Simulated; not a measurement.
Ti3Ge:
```yaml
crystal:
  lattice:
    - [0.00000, 3.15434, 3.15434]
    - [3.15434, 0.00000, 3.15434]
    - [3.15434, 3.15434, 0.00000]
  atoms:
    - { symbol: Ge, position: [0.00000, 0.00000, 0.00000] }
    - { symbol: Ti, position: [0.50000, 0.50000, 0.50000] }
    - { symbol: Ti, position: [0.25000, 0.25000, 0.25000] }
    - { symbol: Ti, position: [0.75000, 0.75000, 0.75000] }
```

Relaxed with HSE06. Special points in fractions of this cell's reciprocal vectors: Γ (0.000, 0.000, 0.000); X (0.500, 0.000, 0.500); U (0.625, 0.250, 0.625); K (0.375, 0.375, 0.750); L (0.500, 0.500, 0.500); W (0.500, 0.250, 0.750).

List the band energies nearest the Fermi level at these points for plane-wave PAW HSE06.

In eV from the Fermi level; about four levels below and three above (degenerate sets whole), none deeper than 8.9 eV; points with the same levels are listed once.

```tsv
k	below	above
Γ	-2.34 -2.34 -0.28 -0.28 -0.28	1.76 3.14 3.14 3.14
X	-2.49 -2.49 -0.56 -0.11 -0.11	1.62 1.62 1.93
U	-2.90 -2.25 -0.86 -0.84	0.20 0.57 0.81
L	-0.67 -0.67 -0.53 -0.36 -0.36	0.93 1.43 1.43
W	-3.50 -1.75 -0.93 -0.93	0.09 0.93 0.93
```

Space group Fm-3m. The cell is a constructed one: a structure type filled with these elements; the Crystallography Open Database copy checked does not list it. Its standing as an ambient phase is unchecked. The HSE06 relaxation kept the symmetry of its start; its stability against distortions is not shown here. No spin polarisation was allowed. The volume moved by -22 % from the constructed starting cell, nearly all of it in a PBEsol relaxation that came before the HSE06 one. The hybrid run found no gap, on a coarse k-mesh. Spin–orbit coupling is left out wherever it is not named.

Potentials: the later of the program's two PAW sets.
